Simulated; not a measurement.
Generalised stacking fault of TaC (rock salt) on the {100} plane. The cell below holds the perfect crystal with the plane normal along z; tilting its third vector by the shift puts one fault into each cell, between planes 2.24 Å apart, at fixed cell height.

```xyz
6
Lattice="3.1649 0.0000 0.0000 0.0000 3.1649 0.0000 1.5825 1.5825 6.7138" Properties=species:S:1:pos:R:3 pbc="T T T"
C      1.3187     1.3187     5.5948
C      1.3187     1.3187     1.1190
C      2.9012     2.9012     3.3569
Ta     2.9012     2.9012     5.5948
Ta     2.9012     2.9012     1.1190
Ta     1.3187     1.3187     3.3569
```

In-plane vectors a = (3.165, 0.000) Å, b = (0.000, 3.165) Å, area 10.02 Å². The shift is s times the vector a (length 3.165 Å), so s = 1 restores the start. The shift is rigid: no atom relaxes. γ = [E(shift) − E(0)] / area.

These are PBE (plane waves to 420 eV, PAW, scalar-relativistic) values and carry that method's errors. k mesh 13×13×13 (Γ-centred), Fermi-Dirac smearing 0.05 eV. Energies are extrapolated to zero smearing. Stress and pressure are positive under compression. With partly filled bands, the k mesh leaves noise in γ, roughly 0.02 J/m² as judged from a few cases. Faults lie only 6.7 Å apart, and holding the cell height and the atoms raises γ above its relaxed value. Spin-orbit coupling is left out, though Ta is heavy. TaC is run without spin polarisation. TaC was relaxed with its symmetry unable to fall. γ is measured from zero shift.

```tsv
s	σ normal to the fault (GPa)	γ (J/m²)
0.000	-0.2	0.00
0.083	0.8	(withheld)
0.167	3.6	1.00
0.250	7.1	1.99
0.333	10.5	2.99
0.417	12.8	(withheld)
0.500	13.9	4.02
0.583	12.8	(withheld)
0.667	10.5	2.99
0.750	7.1	1.99
0.833	3.6	1.00
0.917	0.8	(withheld)
```

Q: Some entries are withheld; supply them.

A: 
- 0.083, γ (J/m²): 0.27
- 0.417, γ (J/m²): 3.73
- 0.583, γ (J/m²): 3.73
- 0.917, γ (J/m²): 0.27

(The slope of γ gives the shear force per area between the displaced halves; near zero shift its curvature is an elastic stiffness.)
